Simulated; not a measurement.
The relaxed structure here is a generated cell of TiTe2: the first start was made by placing the elements on the sites of a structure type, and the end was not matched to a known phase here, so it may be hypothetical. Known forms of TiTe2 include space group No. 164.

One stationary structure of TiTe$_{2}$. Space group Pnnm (No. 58), AFLOW prototype AB2_oP6_58_a_g (as in Fe2C). Calculation: PBE (plane waves to 420 eV, PAW, scalar-relativistic).

Space group Pnnm (No. 58); a = 6.1383 Å, b = 7.0465 Å, c = 3.7357 Å, α = β = γ = 90.00°

```csv
atom,site,symmetry,x,y,z
Ti,2c,..2/m,0.0000,0.5000,0.0000
Te,4g,..m,0.7761,0.1512,0.0000
```

* **Volume per atom**: 26.93 Å³
* **Density**: 6.23 g/cm³
* **Band gap**: zero (metallic)
* **Density of states at the Fermi level**: about 0.34 states/eV/atom (0.05 eV Fermi–Dirac broadening, 8×7×13 k-mesh)
* **Shortest distances**: Te–Ti 2.74 Å; Te–Te 3.48 Å
* **k-mesh**: 8×7×13

Band energies at high-symmetry points (eV from the Fermi level; labels of this space group; no spin-orbit coupling), from −5 eV up to 1.6 eV:

| point | energies |
|---|---|
| Γ | -4.52 -3.61 -3.22 -2.89 -1.70 -1.67 -1.54 -0.97 -0.34 0.12 0.53 0.54 0.61 0.67 0.83 1.04 1.11 |
| X | -2.70 -2.70 -2.24 -2.24 -1.72 -1.72 -0.46 -0.46 -0.30 -0.30 0.08 0.08 1.20 1.20 1.55 1.55 |
| S | -4.37 -4.37 -3.16 -3.16 -1.77 -1.77 -1.61 -1.61 -1.47 -1.47 -0.19 -0.19 0.15 0.15 0.58 0.58 |
| Y | -4.57 -4.57 -3.43 -3.43 -2.54 -2.54 -1.61 -1.61 -0.57 -0.57 -0.51 -0.51 0.32 0.32 1.12 1.12 1.34 1.34 |
| Z | -4.34 -4.34 -3.69 -3.69 -3.34 -3.34 -2.53 -2.53 -2.50 -2.50 -1.26 -1.26 0.56 0.56 1.30 1.30 |
| U | -4.49 -4.49 -4.16 -4.16 -3.09 -3.09 -2.66 -2.66 -2.46 -2.46 0.15 0.15 0.33 0.33 0.69 0.69 1.32 1.32 |
| R | -4.87 -4.87 -4.57 -4.57 -2.52 -2.52 -2.47 -2.47 -1.42 -1.42 -0.72 -0.72 0.51 0.51 0.93 0.93 1.31 1.31 |
| T | -4.91 -4.91 -3.32 -3.32 -2.90 -2.90 -2.89 -2.89 -1.83 -1.83 -1.27 -1.27 -0.11 -0.11 1.18 1.18 1.51 1.51 |

No spin polarisation in the result.

It was reached from a disturbed copy of a P4₂/mnm (No. 136) cell (rutile type), against which it lies -0.03 eV/atom.
